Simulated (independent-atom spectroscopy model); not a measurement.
Model calculation of the angle-resolved photoelectron peak ratio of a uniform film on a substrate, with effective attenuation lengths from TPP-2M inelastic mean free paths (nominal band gaps) corrected for elastic scattering by the single-scattering albedo, Dirac-Hartree-Slater cross sections, magic-angle geometry in the dipole approximation. Angles are from the surface normal. Film TiO₂ (3.75 g/cm³) on Si (2.33 g/cm³), photon energy 1486.7 eV, peaks O 1s (film) and Si 2s (substrate).

Attenuation lengths: 1.81 nm for the film peak in the film, 2.42 nm for the substrate peak in the film and 2.75 nm in the substrate.

**Question.** The model is R = R∞·[1 − exp(−d/(L_f cos θ))]/exp(−d/(L_s cos θ)), with L_f and L_s the lengths of the film and substrate peaks in the film, and R∞ = 2.271 the ratio of the two bulk signals. How thick is the film?

```
emission angle (°)  film/substrate ratio
                 0                  1.32
                10                  1.35
                20                  1.42
                30                  1.56
                40                  1.81
                45                  1.99
                50                  2.24
                55                  2.59
```

**Answer.** d = 0.92 nm. At normal emission 1 − exp(−d/L_f) = 0.398 and exp(−d/L_s) = 0.683, which gives R ≈ 1.32.
